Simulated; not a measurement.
The cell whose phonons are given is a generated cell of Nb: the first start was made by placing the elements on the sites of a structure type, and the end was not matched to a known phase here, so it may be hypothetical. Known forms of Nb include space group No. 229.

Phonons of a relaxed structure of Nb by density-functional perturbation theory (low response-accuracy setting, no LO–TO term) at Γ and zone-boundary points with q components 0 or ½ of the primitive reciprocal vectors. Computed with r2SCAN (plane waves to 500 eV, PAW, scalar-relativistic). Γ-centred k-mesh 16×16×8, Fermi–Dirac smearing 0.05 eV. The values are rounded to 5 cm⁻¹; in metals and narrow-gap cells they move by 10 % and more with mesh and smearing.

```
Nb
1.0
    2.78281    -1.37343     0.00000
    2.78281     1.37343     0.00000
   -2.57188     0.00000     4.80096
Nb
2
Direct
  0.45199   0.54801   0.25000
  0.54801   0.45199   0.75000
```

Space group C2/c (No. 15).

Q: Is this structure dynamically stable at those wavevectors?

A: At this mesh and smearing it comes out dynamically unstable: imaginary modes at A (0, 0, ½) (20i cm⁻¹). They are so soft that a denser mesh or another smearing could change their sign.

Q: Give the phonon wavenumbers.

A: 
```csv
q,wavenumbers (cm⁻¹; i marks imaginary)
Γ,"0 (×3), 55, 165, 235"
"V (½, 0, 0)","50, 160, 175, 240 (×2), 245"
"Y2 (½, ½, 0)","60, 130, 135, 175, 205, 235"
"A (0, 0, ½)","20i (×2), 100 (×2), 155 (×2)"
```

Q: The atoms are displaced along the most unstable mode at A (0, 0, ½) (one member of a degenerate set) (largest move 0.15 Å) and cell and atoms are relaxed. What results?

A: The pattern moves Nb by 1.00 (largest amplitude of each element, relative to the largest of all) and lowers the symmetry to P-1 (No. 2) in a cell of 4 atoms. On relaxation it does not go back: it reaches Im-3m (No. 229), bcc (W type), 0.13 eV/atom below the parent; volume -1.8 %.

Nb has the cubic space group Im-3m (No. 229), the bcc (W type) structure, Pearson symbol cI2. Cell: a = b = c = 3.303 Å, α = β = γ = 90.00°. Nb on 2a has 8 Nb at 2.860 Å and 6 Nb at 3.303 Å. (Neighbours: up to the widest gap in distance over summed covalent radii, below 1.35, at either atom.)
(The calculation used a cell of 1 atom; values per cell refer to that cell.)

No spin polarisation in the result.
